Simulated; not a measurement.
YIn: what symmetry allows forces and stress to be

```
CELL_PARAMETERS angstrom
3.60078 0.07085 0.00397
0.07085 3.60078 -0.00397
0.00470 -0.00470 4.26435
ATOMIC_POSITIONS crystal
Y 0.01198 0.01198 0.00000
In 0.48802 0.48802 0.50000
```

Computed with an electronic-structure code, DFT PBEsol, scalar-relativistic, plane waves, PAW.

Settings: cutoff 420 eV, Γ-centred mesh 10×10×10 on the computed 2-atom cell, Gaussian smearing of 0.10 eV; no spin polarisation.

This distorted cell has space group C2, with 2 operations.

Problem. Without a calculation: in which directions can each atom feel a force?

Solution. A force must be left unchanged by every operation that keeps its atom in place, so it lies in the space that those operations leave fixed. Atoms that the group maps onto each other feel forces of one size.
```csv
atom,site symmetry,operations at the site,equivalent to atom,allowed force (Cartesian)
Y1,2,2,1,"along (0.71, 0.71, 0.00)"
In2,2,2,2,"along (0.71, 0.71, 0.00)"
```

That leaves 2 independent force components of 6, tied by 1 condition that the forces sum to zero, so 1 remains. A relaxation in this cell that keeps the symmetry moves the atoms in these directions alone.

Problem. And the stress tensor?

Solution. It must be invariant under the point group, which leaves 4 independent components: xx = yy. Further linear relations between components hold in this frame.

Problem. Do the computed values obey this?

Solution. Yes. Forces (eV/Å):
```
Y1  -0.164 -0.164  0.000
In2  0.164  0.164  0.000
```

Stress (GPa, compression positive, xx yy zz yz xz xy): -4.31 -4.31 -4.13 0.09 -0.09 -1.36. The program imposes the same operations on density, forces and stress, so this confirms the analysis and is no independent test of the calculation.

The PBEsol single point behind this (2 atoms in its input) took 22 s of wall time on one thread (processor not recorded). The program was a development build.
